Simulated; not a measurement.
**Calculated 17O NMR of the central transition for Na4YZnP3O12**

Cell: a Materials Project structure (computed, not necessarily an observed phase).

Space group R3c:H (No. 161); a = 9.2991, c = 22.6226 Å, γ = 120.00°.

```
site  Wyckoff  site symmetry       x       y       z
 Na1      18b              1  0.3048  0.3460  0.5802
 Na7       6a             3.  0.0000  0.0000  0.4932
   Y       6a             3.  0.0000  0.0000  0.6515
  Zn       6a             3.  0.0000  0.0000  0.3438
   P      18b              1  0.9707  0.3396  0.5852
 O19      18b              1  0.2169  0.0270  0.3071
 O25      18b              1  0.7812  0.9789  0.6958
 O31      18b              1  0.0187  0.8304  0.4140
 O37      18b              1  0.9897  0.1821  0.5882
```

One atom of each set is listed; the run and its k-mesh use a cell of 42 atoms with edges of 9.26, 9.26, 9.26 Å.

The numbers come from a DFT calculation (PBE, plane waves and PAW, scalar-relativistic, 420 eV cutoff, Γ-centred 3×3×3 k-points, Fermi–Dirac smearing 0.02 eV).

17O has I = 5/2 and Q = -25.58 mb (Pyykkö 2018); at 35.2 T its Larmor frequency is ν₀ = 203.3 MHz. Only the quadrupole interaction is simulated: positions count from each site's isotropic chemical shift, and J coupling is left out, as are shift anisotropy and dipolar coupling, which fast spinning averages.

Q: What does the 17O spectrum (fast magic-angle spinning) show for each site?

A: 

```json
{"site": "O19", "first shell": "1 P at 1.55 Å, 1 Zn at 2.08 Å, angle 147°; also 2 Na at 2.59–3.02 Å", "C_Q (MHz)": "-6.36", "η": "0.19", "P_Q (MHz)": "6.40", "δ_QIS (ppm)": "-5.94", "breadth (kHz)": "2.72"}
{"site": "O25", "first shell": "1 P at 1.55 Å, 1 Y at 2.19 Å, angle 149°; also 3 Na at 2.84–3.30 Å", "C_Q (MHz)": "-5.14", "η": "0.09", "P_Q (MHz)": "5.14", "δ_QIS (ppm)": "-3.84", "breadth (kHz)": "1.72"}
{"site": "O31", "first shell": "1 P at 1.55 Å; also 1 Zn at 2.30 Å, 3 Na at 2.45–2.50 Å", "C_Q (MHz)": "-5.67", "η": "0.15", "P_Q (MHz)": "5.69", "δ_QIS (ppm)": "-4.71", "breadth (kHz)": "2.14"}
{"site": "O37", "first shell": "1 P at 1.56 Å, 1 Y at 2.26 Å; also 3 Na at 2.54–2.77 Å", "C_Q (MHz)": "-5.40", "η": "0.13", "P_Q (MHz)": "5.41", "δ_QIS (ppm)": "-4.25", "breadth (kHz)": "1.92"}
```

δ_QIS = −(ν_Q²/30ν₀²)[I(I+1) − 3/4](1 + η²/3) × 10⁶ ppm with ν_Q = 3|C_Q|/[2I(2I−1)]; it falls as 1/B₀² in ppm, and the breadth as 1/B₀ in kHz.

At O19, O25 and O37 V_zz points along the shorter of its two bonds, to P (within 9°) in each case. At O31 V_zz points along its bond to P (within 4°).

The largest force is 0.3 eV/Å, so the atoms aren't at the calculated equilibrium and relaxing them would move these values. Without spin–orbit coupling (the program notes it for Y) the gradients can shift by some per cent, and by up to a factor of two, as the program warns.

The run took 1.8 min of wall time (1.7 min of CPU time) and 1.4 GiB at its peak, on 1 thread of Intel Xeon Platinum 8488C (Sapphire Rapids) (x86_64; 64 cores open to the job, memory cap 2.5 GiB, no GPU), a shared host with a load of 0.6 a core.
